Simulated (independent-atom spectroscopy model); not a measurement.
## PrSi₂Pd₂: calculated X-ray and electron spectroscopy data

Density 7.738 g/cm³ (from a cell in the Crystallography Open Database); formula mass 410 g/mol; mass fractions Pr 34.4 %, Si 13.7 %, Pd 51.9 %.

**Photoelectron survey.** Simulated without chemical shifts from Dirac-Slater cross sections, dipole angular factors and TPP-2M paths; analyser transmission is flat. The TPP-2M gap parameter is set to 0, which shortens the paths if the solid is an insulator. Listed are full shells bound by more than 14 eV, with kinetic energy above 150 eV and area above 1 % of the strongest (a doublet is listed only if both partners pass the cuts on binding and kinetic energy, and then whole if its stronger partner passes 1 %); Auger lines and the 2s levels of N, O and F are left out, and shallow levels are bands in real solids.

Conditions: photon energy 1486.7 eV, 54.7° between source and analyser.

```
binding energy (eV)  assignment  relative intensity
               22.3       Pr 5p                 4.3
               37.4       Pr 5s                 1.5
               50.9    Pd 4p3/2                15.3
               55.7    Pd 4p1/2                 7.9
               87.1       Pd 4s                 7.2
               99.2    Si 2p3/2                 6.4
               99.8    Si 2p1/2                 3.3
              115.1       Pr 4d                44.5
              149.7       Si 2s                11.2
              217.6    Pr 4p3/2                17.8
              236.3    Pr 4p1/2                 8.5
              304.5       Pr 4s                 6.9
              335.2    Pd 3d5/2                97.5
              340.5    Pd 3d3/2                67.1
              532.3    Pd 3p3/2                70.1
              559.9    Pd 3p1/2                34.4
              671.6       Pd 3s                23.4
              928.8    Pr 3d5/2               100.0
              948.3    Pr 3d3/2                67.3
```

**Electron mean free paths.** Computed with TPP-2M (inelastic) and free-atom Dirac partial waves (elastic, transport); the effective attenuation length for overlayers is L = λ(1 − 0.738 ω) with albedo ω = λ/(λ + λ_tr). The TPP-2M gap parameter is set to 0, which shortens the paths if the solid is an insulator. Both formulas are extrapolated above 2 keV.

TPP-2M valence count per formula unit: 37; free-electron plasmon energy 24.1 eV.

```
energy (eV)  inelastic λ (nm)  elastic (nm)  transport (nm)  albedo  attenuation length (nm)
        100             0.472         0.231           0.756   0.385                    0.338
        300             0.759         0.440            1.45   0.344                    0.566
        501              1.05         0.575            2.18   0.326                    0.801
        700              1.33         0.686            3.04   0.305                     1.03
        798              1.47         0.736            3.51   0.294                     1.15
       1200              1.99         0.918            5.62   0.261                     1.60
       1400              2.23         0.999            6.78   0.248                     1.83
       3000              4.08          1.55            18.5   0.180                     3.54
```

**Photon attenuation.** Computed as the mass-weighted sum of elemental attenuation coefficients from the Elam tables.

```
hν (keV)  μ/ρ (cm²/g)  half-value layer (mm)  photo (%)  coherent (%)  incoherent (%)
      10        138.2                0.00648       98.2           1.8             0.0
      40        10.38                 0.0863       94.9           4.0             1.1
      50        10.15                 0.0882       95.9           2.9             1.2
      80        2.921                  0.307       91.3           4.6             4.1
    94.1        1.908                  0.470       88.5           5.4             6.2
   122.1       0.9831                  0.911       81.9           6.6            11.6
     200       0.3254                   2.75       60.4           8.1            31.5
     216       0.2812                   3.19       56.2           8.1            35.6
     511      0.09453                   9.48       16.5           4.7            78.8
     722      0.07344                   12.2        9.3           3.0            87.6
```
